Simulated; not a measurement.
Input:

Ti$_{2}$AlN:
Space group P6₃/mmc (No. 194); a = b = 2.966 Å, c = 13.523 Å, α = β = 90.00°, γ = 120.00°

| atom | site | symmetry | x | y | z |
|---|---|---|---|---|---|
| Ti | 4f | 3m. | 0.3333 | 0.6667 | 0.0849 |
| Al | 2d | -6m2 | 0.6667 | 0.3333 | 0.2500 |
| N | 2a | -3m. | 0.0000 | 0.0000 | 0.0000 |

This is the PBEsol-relaxed structure.

### Question
All from plane-wave PAW PBEsol, unless another level is named. Predict the electronic character.

### Answer
metallic (no gap).

### Question
Give the density of states at the Fermi level.

### Answer
0.49 states/eV per atom (mean over ±0.08 eV).

### Question
And the formation energy from the elements (no fitted shifts)?

### Answer
-1.28 eV/atom.

Space group P6_3/mmc. The first step of the workflow began from a Materials Project structure, measured or hypothetical; the Crystallography Open Database copy checked does not list it. Its standing as an ambient phase is unchecked. The cell was relaxed with PBEsol under the symmetry of its start; of distortions, only those at the zone centre were tested. No spin polarisation was allowed. The references are the lowest solids computed at this level, not always the standard phases (solids in place of the gases).

Potentials: the later of the program's two PAW sets.
